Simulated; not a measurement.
Polymorphs of HfCrN

All numbers below come from DFT PBE, scalar-relativistic, plane waves, PAW. Settings: cutoff 420 eV, Γ-centred meshes spaced at most about 0.3 Å⁻¹, and about 0.25 Å⁻¹ or finer for metals (2π included), Gaussian smearing. Spin is collinear in cells that carry moments; the others ran without spin or lost their moments.

The zero of energy is the elements' standard structures at the same level (N₂ as a molecule); no fitted shifts are applied.

Temperature and zero-point effects are left out. The comparison covers the computed candidates alone. These runs have no spin–orbit coupling, which can matter for Hf. The magnetic state reached may not be the lowest.

Invented guesses were relaxed alike, and ends that match in structure, energy and magnetic state were merged. ΔE counts from the first row. Coordination counts N atoms around Cr and Hf (those within 1.25 times the shortest such distance or 1.15 times the sum of covalent radii, 1.27 where that leaves under three; the shortest distance is added where it exceeds 1.18 times the sum of covalent radii). The ends were matched against large subsets of the Crystallography Open Database and the Materials Project, so a missing match doesn't prove that a structure is unreported.

```
#         reached from  type and space group  atoms  Å³/atom           coordination  ΔE (meV/atom)  gap on mesh (eV)           moments  in databases
1  HoCoC type (P4/mmm)      P4/mmm (No. 123)      3     12.8             Hf 4, Cr 2              0              0.00  parallel, 0.8 μB      no match
2   LiNiN type (P-6m2)       P-6m2 (No. 187)      3     15.6             Hf 3, Cr 2            406              0.00  parallel, 2.2 μB      no match
3  DyNiAs type (P-6m2)       P-6m2 (No. 187)      3     13.2             Hf 6, Cr 3            795              0.00              none      no match
4  DyNiAs type (P-6m2)       P-6m2 (No. 187)      3     18.1  Hf 3, Cr 6 from 3.2 Å            901              0.00  parallel, 4.1 μB      no match
5          random cell    P4_2/mmc (No. 131)      6     14.8  Hf 4, Cr 8 from 3.5 Å           2120              0.00              none      no match
```

The lowest: Space group P4/mmm (No. 123), tetragonal, a = 3.196 Å, c = 3.756 Å. Hf is surrounded by 4 N at 2.26 Å, 8 Cr at 2.94 Å, 4 Hf at 3.20 Å and 2 Hf at 3.76 Å; around Cr lie 2 N at 1.88 Å, 8 Hf at 2.94 Å and 4 Cr at 3.20 Å; N has 2 Cr at 1.88 Å and 4 Hf at 2.26 Å. Its energy over the elements is −0.85 eV/atom. A negative formation energy is needed for stability but isn't enough: competing phases decide. An observed structure of this formula, if there is one, may be missing.

```
CELL_PARAMETERS angstrom
3.19622 0.00000 0.00000
0.00000 3.19622 0.00000
0.00000 0.00000 3.75565
ATOMIC_POSITIONS crystal
Hf 0.00000 0.00000 0.00000
Cr 0.50000 0.50000 0.50000
N 0.50000 0.50000 0.00000
```

The second: Space group P-6m2 (No. 187), hexagonal, a = 3.690 Å, c = 3.959 Å. Hf is surrounded by 3 N at 2.13 Å, 6 Cr at 2.91 Å and 6 Hf at 3.69 Å; Cr has 2 N at 1.98 Å and 6 Hf at 2.91 Å; N is surrounded by 2 Cr at 1.98 Å and 3 Hf at 2.13 Å. Counting N atoms around Cr and Hf, the first has Hf 4, Cr 2 and the second has Hf 3, Cr 2. Cells relaxed within their symmetry can be saddle points. Some types were kept out of the candidates beforehand, so the set may lack a known form.
